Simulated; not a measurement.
Hypothetical VGe3 (A15 (Cr3Si type), Pm-3n, with Ge on the chain sites and V on the cube's corners and centre) at seven volumes, the unnamed program at the r²SCAN level (PAW), scaled uniformly. One row is withheld.

| V (Å³/atom) | P (GPa) |
|---|---|
| 14.822 | 10.91 |
| 15.311 | 6.55 |
| 15.800 | ? |
| 16.288 | -0.01 |
| 16.777 | -2.23 |
| 17.266 | -4.22 |
| 17.754 | -5.81 |

### Question
Fit the shown pressures and predict the withheld one.

### Answer
P = (3/2)B₀(x^(7/2) − x^(5/2))[1 + (3/4)(B′ − 4)(x − 1)] with x = (V₀/V)^(2/3). Least squares on the six rows gives V₀ = 16.300 Å³/atom, B₀ = 87.0 GPa, B′ = 5.85. At V = 15.800, x = 1.0210 and P = 2.97 GPa. The run itself gave 2.97 GPa.

The workflow started from an entry of the Crystallography Open Database (COD). The known A15 compound of these elements is V3Ge; this cell has the two elements' sites swapped, so the entry is probably mislabelled and the results don't describe a known phase. Symmetry was held in the r²SCAN relaxation; whether a distortion lowers the energy is not shown. The final state is ferromagnetic, chosen from 5 collinear starts compared on coarse meshes (ties went to the first, and starts can fall back to one state), not a proven ground state. The volume moved by 20 % from the start of the relaxation. Its formation energy is positive at this level, as may be expected for swapped sites. Other orbital occupations within this spin state were not tried.

Potentials: the later of the program's two PAW sets.
